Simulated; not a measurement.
Input file for the unnamed code:

Unnamed-code input:
```yaml
crystal:
  lattice:
    - [0.0, 3.4152957031, 3.4152957031]
    - [3.4152957031, 0.0, 3.4152957031]
    - [3.4152957031, 3.4152957031, 0.0]
  atoms:
    - { symbol: Y, position: [0.0, 0.0, 0.0] }
    - { symbol: Y, position: [0.25, 0.25, 0.25] }
kpoints:
  mp_grid: { grid: [10, 10, 10] }
  band_path:
    path:
      - [[0.0, 0.0, 0.0], [0.5, 0.0, 0.5], [0.625, 0.25, 0.625]]  # Γ-X-U
      - [[0.375, 0.375, 0.75], [0.0, 0.0, 0.0], [0.5, 0.5, 0.5], [0.5, 0.25, 0.75], [0.5, 0.0, 0.5]]  # K-Γ-L-W-X
    npoints: 18
basis: { xc_grid: 2 }
hamiltonian:
  xc: pbesol
  pseudopotentials: { kind: paw }
scf:
  n_extra_bands: 8
  convergence: { dr2_threshold: 0.0000000001 }
  occupations: { method: gaussian, width: 0.1 }
checkpoint: { write: metal.run }
output:
  forces: true
  stress: true
  eigenvalues: true
  cutoff_correction: 700 eV
  dos:
    e_range: [-15.0, 12.0]
    de: 0.05
    nscf_kmesh: { grid: [16, 16, 16] }
    projected: { site_lists: { cell: [Y] } }
```

Output (shortened):

```
Pseudopotentials: kind: paw
Pseudopotential: Y, paw, valence charge 11
Functional definition: PBEsol
Crystal: 2 atoms, lattice volume = 79.674 Å³
Basis set: ecut = 420 eV, 1471 PW (Γ), exchange–correlation on 72×72×72 points (8 copies of the dense FFT grid, shifted against one another)
Bands: 19, of which v1, the nominal top of the filled ones, is band 11 counted from 1 (10 counted from 0)
Symmetry: 48 space group operations
Space group: Fd-3m (ITA 227), of the structure as read, at distance tolerance 4.3e-5 Å
k-points: 47 of 1000
PAW frozen core: Y, regenerated for the run's functional, and the local potential with it
Initial wavefunctions: pseudopotential atomic-orbital guess
Eigensolver: davidson
Functional: x = pbesol(κ = 0.804, μ = 0.12345679012345678), c = pbesol(β = 0.046)
SCF iter   1: F=—  HF=-7586.145482 eV  |F-HF|=—  |Δ(HF+E_count)|=         —  Δρ=4.39e-3  dr2=1.89e-2  ethr=1.77e-3  ⟨swp⟩=5.3  Hψ=4207  notcnv=0
all-band conjugate gradients solve this SCF's bands
preconditioner: auto → Kerker (q_TF=auto, 2.202 Å⁻¹)
SCF iter   2: F=—  HF=-7586.142280 eV  |F-HF|=—  |Δ(HF+E_count)|=   3.20e-3  Δρ=2.47e-3  dr2=6.75e-3  ethr=8.58e-5  ⟨swp⟩=1.2  Hψ=1306  notcnv=0
SCF iter   3: F=—  HF=-7586.141264 eV  |F-HF|=—  |Δ(HF+E_count)|=   1.02e-3  Δρ=3.88e-4  dr2=2.93e-4  ethr=3.07e-5  ⟨swp⟩=2.0  Hψ=951  notcnv=0
SCF iter   4: F=—  HF=-7586.141214 eV  |F-HF|=—  |Δ(HF+E_count)|=   4.98e-5  Δρ=1.34e-4  dr2=1.57e-5  ethr=1.33e-6  ⟨swp⟩=2.0  Hψ=951  notcnv=0
SCF iter   5: F=—  HF=-7586.141216 eV  |F-HF|=—  |Δ(HF+E_count)|=   1.23e-6  Δρ=3.11e-5  dr2=7.85e-7  ethr=7.12e-8  ⟨swp⟩=1.0  Hψ=811  notcnv=0
SCF iter   6: F=—  HF=-7586.141216 eV  |F-HF|=—  |Δ(HF+E_count)|=   7.43e-7  Δρ=3.80e-6  dr2=6.46e-9  ethr=3.57e-9  ⟨swp⟩=2.2  Hψ=924  notcnv=0
SCF iter   7: F=-7586.141216 eV  HF=-7586.141216 eV  |F-HF|=4.73e-11  |Δ(HF+E_count)|=   2.55e-9  Δρ=3.32e-7  dr2=5.56e-11  ethr=1.00e-12  ⟨swp⟩=7.3  Hψ=4220  notcnv=0
SCF 1 converged in 7 iterations: F = -7586.141216 eV  dr2 = 5.56e-11
NSCF: frozen V_eff on 110 k-points
NSCF: frozen V_eff on 145 k-points
SCF converged after 7 iterations
Free energy (F): -7586.141216 eV
Harris-Foulkes:  -7586.141216 eV  (|F-HF|=4.73e-11)
Internal energy: -7586.118811 eV  (E = F + TS)
E sigma→0 (E₀):  -7586.130014 eV
Entropy (-TS):   -0.022406 eV (-11.203 meV/atom)
Estimated correction to a cutoff of 700 eV: -0.000335 eV
Fermi energy:    6.834528 eV
--- Per-component energies (eV) ---
  E_band       = -303.094180
  E_kinetic    = 611.974952
  E_local      = -1565.600374  (includes V_loc(G=0)·N_el)
  E_nonlocal   = 106.100699
  E_hartree    = 524.301614
  E_xc         = -341.607061
  E_vxc        = -394.111077  (∫ρ·V_xc dr)
  E_paw        = -5547.513981  (= ΣΔE_a)
  E_vpaw       = -110.061509  (= ΣTr[D̂ρ^β])
  E_aug_tail   = 0.000005  (compensation charges beyond the density's cutoff)
  E_ewald      = -1374.072211
  E_core_change = 0.297546  (= ΣΔE_core)
  E_smearing   = -0.022406  (= −TS)
  E_closure    =  0.000000  (closes the sum)
  Σ components = -7586.141216   (vs F -7586.141216, Δ=0.00e0)
  [band-id]    e_kinetic+e_local+e_nonlocal+2·e_hartree+e_vxc+e_vpaw+e_augmentation_tail = -303.094076   (vs E_band -303.094180, Δ=1.03e-4)
--- Forces (eV/Å), atoms counted from 1 ---
  atom   1  Y      0.00000000     0.00000000     0.00000000
  atom   2  Y      0.00000000     0.00000000     0.00000000
  max |Σ_I F_I| component: 1.85e-17 eV/Å
--- Stress (GPa, compression-positive) ---
       -0.082493       0.000000       0.000000
        0.000000      -0.082493       0.000000
        0.000000       0.000000      -0.082493
  P = ⅓ Tr σ = -0.0825 GPa (-0.825 kbar)
  The stress holds the Pulay correction. Without it, at fixed plane waves, as pw.x and ABINIT print it: P = -0.0843 GPa
  The stress includes an estimate of the error left by incomplete SCF convergence (largest component -0.0001 GPa).
--- Band table (eV; the first three rows and the last of 47) ---
  k-point 0: bands = ["-36.2685", "-35.8813", "-16.5462", "-16.5462", "-16.5462", "-15.7868", "-15.7868", "-15.7868", "3.1345", "6.7184", "6.7184", "7.3548", "7.3548", "7.3548", "9.0245", "9.0245", "9.0245", "12.3235", "12.3235"]
  k-point 1: bands = ["-36.2616", "-35.8886", "-16.5557", "-16.5557", "-16.5460", "-15.7880", "-15.7766", "-15.7766", "3.2616", "6.6396", "6.6396", "7.3377", "7.5000", "7.5000", "8.7490", "9.0038", "9.0038", "12.2856", "12.2856"]
  k-point 2: bands = ["-36.2421", "-35.9089", "-16.5793", "-16.5793", "-16.5460", "-15.7905", "-15.7510", "-15.7510", "3.6262", "6.5503", "6.5503", "7.3149", "7.7034", "7.7034", "8.0931", "9.0331", "9.0331", "12.1614", "12.1614"]
  k-point 46: bands = ["-36.0774", "-36.0774", "-16.7286", "-16.7286", "-16.1714", "-16.1714", "-15.5951", "-15.5951", "5.7293", "5.7293", "6.8816", "6.8816", "7.8228", "7.8228", "8.3578", "8.3578", "10.8200", "10.8200", "11.4176"]
  band table: 19 of 19 bands, residual norms ≤ 1.0e-3 eV
```

Cost: about 9 core-seconds (a rough figure) on shared cores.

The start of the workflow was typed in or built on a structure type; neither database checked (COD, Materials Project) lists it. It is not the phase usual at ambient conditions (space group No. 194). The PBEsol relaxation kept the symmetry of its start. At this level the phase is mechanically unstable. The run is not spin-polarised. The volume moved by -24 % from the start of the relaxation. Spin–orbit coupling is left out wherever it is not named.

Potentials: the later of the program's two PAW sets.

The unnamed code is a plane-wave DFT program.
